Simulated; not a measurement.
Input:

Input:
```yaml
crystal:
  lattice:
    - [4.1235904251, 0.0, 0.0]
    - [-2.0617952125, 3.5711340629, 0.0]
    - [0.0, 0.0, 7.3333589345]
  atoms:
    - { symbol: Pb, position: [0.0, 0.0, 0.0] }
    - { symbol: Pb, position: [0.0, 0.0, 0.5] }
    - { symbol: S, position: [0.3333333333, 0.6666666667, 0.25] }
    - { symbol: S, position: [0.6666666667, 0.3333333333, 0.75] }
kpoints:
  mp_grid: { grid: [8, 8, 4] }
  band_path:
    path:
      - [[0.0, 0.0, 0.0], [0.5, 0.0, 0.0], [0.3333333333, 0.3333333333, 0.0], [0.0, 0.0, 0.0], [0.0, 0.0, 0.5], [0.5, 0.0, 0.5], [0.3333333333, 0.3333333333, 0.5], [0.0, 0.0, 0.5]]  # Γ-M-K-Γ-A-L-H-A
      - [[0.5, 0.0, 0.5], [0.5, 0.0, 0.0]]  # L-M
      - [[0.3333333333, 0.3333333333, 0.5], [0.3333333333, 0.3333333333, 0.0]]  # H-K
      - [VBM, CBM]
    npoints: 12
hamiltonian:
  xc: r2scan
  pseudopotentials: { paw: { folder: ./paw }, kind: paw }
scf:
  n_extra_bands: 8
  convergence: { dr2_threshold: 0.0000000001 }
  occupations: { method: fixed }
checkpoint: { write: static.run }
output:
  forces: true
  stress: true
  eigenvalues: true
  cutoff_correction: 700 eV
  dos:
    e_range: [-15.0, 12.0]
    de: 0.05
    nscf_kmesh: { grid: [12, 12, 6] }
    projected: { site_lists: { cell: [Pb, S] } }
```

Output (shortened):

```
Pseudopotential: Pb, paw, valence charge 14
Pseudopotential: S, paw, valence charge 6
Functional definition: r2SCAN
Crystal: 4 atoms, lattice volume = 107.990 Å³
Basis set: ecut = 500 eV, 2721 PW (Γ), exchange–correlation on 128×128×216 points (64 copies of the dense FFT grid, shifted against one another)
Bands: 28, of which v1, the nominal top of the filled ones, is band 20 counted from 1 (19 counted from 0)
Symmetry: 24 space group operations
Space group: P63/mmc (ITA 194), of the structure as read, at distance tolerance 4.8e-5 Å
k-points: 30 of 256
SCF iter   1: F=—  HF=-25660.309305 eV  |F-HF|=—  |Δ(HF+E_count)|=         —  Δρ=3.14e-2  dr2=2.34e0  dr2_τ=5.33e-2  ethr=3.10e-3  ⟨swp⟩=5.0  Hψ=3468  notcnv=0  defer=164
preconditioner: auto → Resta (q_TF=auto, 2.312 Å⁻¹)
SCF iter   2: F=—  HF=-25659.814228 eV  |F-HF|=—  |Δ(HF+E_count)|=   4.95e-1  Δρ=1.34e-2  dr2=2.58e-1  dr2_τ=2.10e-2  ethr=3.10e-3  ⟨swp⟩=3.0  Hψ=1359  notcnv=0  defer=174
SCF iter   3: F=—  HF=-25659.843662 eV  |F-HF|=—  |Δ(HF+E_count)|=   2.94e-2  Δρ=5.51e-3  dr2=3.10e-2  dr2_τ=8.26e-4  ethr=6.44e-4  ⟨swp⟩=2.3  Hψ=1041  notcnv=0  defer=177
SCF iter   4: F=—  HF=-25659.854782 eV  |F-HF|=—  |Δ(HF+E_count)|=   1.11e-2  Δρ=7.48e-4  dr2=8.46e-4  dr2_τ=4.77e-5  ethr=7.76e-5  ⟨swp⟩=2.0  Hψ=1111  notcnv=0  defer=178
SCF iter   5: F=—  HF=-25659.854817 eV  |F-HF|=—  |Δ(HF+E_count)|=   3.51e-5  Δρ=1.41e-4  dr2=1.89e-5  dr2_τ=8.34e-7  ethr=2.11e-6  ⟨swp⟩=2.0  Hψ=1104  notcnv=0  defer=178
SCF iter   6: F=—  HF=-25659.854845 eV  |F-HF|=—  |Δ(HF+E_count)|=   2.79e-5  Δρ=3.70e-5  dr2=2.09e-6  dr2_τ=1.85e-7  ethr=4.72e-8  ⟨swp⟩=2.9  Hψ=1431  notcnv=0  defer=161
SCF iter   7: F=—  HF=-25659.854838 eV  |F-HF|=—  |Δ(HF+E_count)|=   6.93e-6  Δρ=2.77e-6  dr2=6.77e-9  dr2_τ=9.70e-10  ethr=5.23e-9  ⟨swp⟩=2.0  Hψ=1113  notcnv=0  defer=66
SCF iter   8: F=—  HF=-25659.854838 eV  |F-HF|=—  |Δ(HF+E_count)|=   1.22e-8  Δρ=6.13e-7  dr2=3.47e-10  dr2_τ=3.15e-11  ethr=1.69e-11  ⟨swp⟩=2.1  Hψ=1393  notcnv=0  defer=66
SCF iter   9: F=-25659.854838 eV  HF=-25659.854838 eV  |F-HF|=3.64e-12  |Δ(HF+E_count)|=  4.98e-10  Δρ=6.23e-8  dr2=5.57e-12  dr2_τ=2.01e-13  ethr=1.00e-12  ⟨swp⟩=14.5  Hψ=5784  notcnv=0
SCF 1 converged in 9 iterations: F = -25659.854838 eV  dr2 = 5.57e-12
NSCF: frozen V_eff on 28 k-points
NSCF: frozen V_eff on 28 k-points
NSCF: frozen V_eff on 28 k-points
NSCF: frozen V_eff on 14 k-points
NSCF: frozen V_eff on 8 k-points
NSCF: frozen V_eff on 8 k-points
NSCF: frozen V_eff on 8 k-points
NSCF: frozen V_eff on 8 k-points
NSCF: frozen V_eff on 8 k-points
NSCF: frozen V_eff on 124 k-points
NSCF: frozen V_eff on 76 k-points
SCF converged after 9 iterations
Free energy (F): -25659.854838 eV
Harris-Foulkes:  -25659.854838 eV  (|F-HF|=3.64e-12)
Internal energy: -25659.854838 eV  (E = F + TS)
E sigma→0 (E₀):  -25659.854838 eV
Estimated correction to a cutoff of 700 eV: -0.002081 eV
Fermi energy:    8.362070 eV
--- Per-component energies (eV) ---
  E_band       = -147.546640
  E_kinetic    = 791.755904
  E_local      = -2464.045964  (includes V_loc(G=0)·N_el)
  E_nonlocal   = 679.052336
  E_hartree    = 930.673322
  E_xc         = -557.393755
  E_vxc        = -483.074431  (∫ρ·V_xc dr)
  E_paw        = -22067.702592  (= ΣΔE_a)
  E_vpaw       = -562.727364  (= ΣTr[D̂ρ^β])
  E_aug_tail   = -0.000021  (compensation charges beyond the density's cutoff)
  E_vtau       = 30.146284  (kinetic-family band-sum trace: ∫τ·v_τ [+ j·A + Jᵃ·Aᵃ] dr)
  E_ewald      = -2973.905139
  E_core_change = 1.711070  (= ΣΔE_core)
  E_smearing   =  0.000000  (= −TS)
  E_closure    = 0.000000  (closes the sum)
  Σ components = -25659.854838   (vs F -25659.854838, Δ=0.00e0)
  [band-id]    e_kinetic+e_local+e_nonlocal+2·e_hartree+e_vxc+e_vpaw+e_augmentation_tail+e_vtau = -147.546611   (vs E_band -147.546640, Δ=2.87e-5)
--- Forces (eV/Å), atoms counted from 1 ---
  atom   1  Pb     0.00000000     0.00000000     0.00000000
  atom   2  Pb     0.00000000     0.00000000     0.00000000
  atom   3  S      0.00000000     0.00000000     0.00000000
  atom   4  S      0.00000000     0.00000000     0.00000000
  max |Σ_I F_I| component: 1.11e-16 eV/Å
--- Stress (GPa, compression-positive) ---
       -0.000509       0.000000       0.000000
        0.000000      -0.000509       0.000000
        0.000000       0.000000      -0.001171
  P = ⅓ Tr σ = -0.0007 GPa (-0.007 kbar)
--- Band table (eV; the first three rows and the last of 30) ---
  k-point 0: bands = ["-9.7104", "-9.6327", "-9.6327", "-9.6170", "-9.6170", "-9.6091", "-9.6091", "-9.5497", "-9.5480", "-9.5480", "-6.0110", "-4.9167", "-1.2536", "1.4608", "5.3465", "5.9237", "5.9237", "6.3591", "6.3591", "8.3621", "8.6114", "11.5779", …
  k-point 1: bands = ["-9.6866", "-9.6295", "-9.6295", "-9.6188", "-9.6188", "-9.6011", "-9.6011", "-9.5729", "-9.5575", "-9.5575", "-5.8919", "-5.1393", "-0.8531", "1.0095", "5.7261", "5.9888", "5.9888", "6.2973", "6.2973", "7.4641", "9.6447", "11.5753", …
  k-point 2: bands = ["-9.6295", "-9.6295", "-9.6236", "-9.6236", "-9.6236", "-9.6236", "-9.5799", "-9.5799", "-9.5799", "-9.5799", "-5.5620", "-5.5620", "0.0575", "0.0575", "6.1447", "6.1447", "6.1447", "6.1447", "6.5352", "6.5352", "10.9857", "10.9857", …
  k-point 29: bands = ["-9.6624", "-9.6624", "-9.6081", "-9.6081", "-9.6048", "-9.6048", "-9.5910", "-9.5910", "-9.5828", "-9.5828", "-4.4816", "-4.4816", "-0.4600", "-0.4600", "3.6067", "3.6067", "5.6099", "5.6099", "6.0510", "6.0510", "9.1101", "9.1101", …
```

Cost: around 60 core-seconds (rough) on shared cores.

Space group P6_3/mmc (NiAs type). The start of the workflow was typed in or built on a structure type; neither database checked (COD, Materials Project) lists it. It is not the phase usual at ambient conditions (space group No. 225). Symmetry was held in the r²SCAN relaxation; its stability against distortions is not shown here. Spin–orbit coupling is left out wherever it is not named.

Potentials: the earlier of the program's two PAW sets. The files were generated under PBE; for other functionals the program regenerates the frozen cores, and for LDA and PBEsol the local potential too.

The program is a plane-wave DFT code.
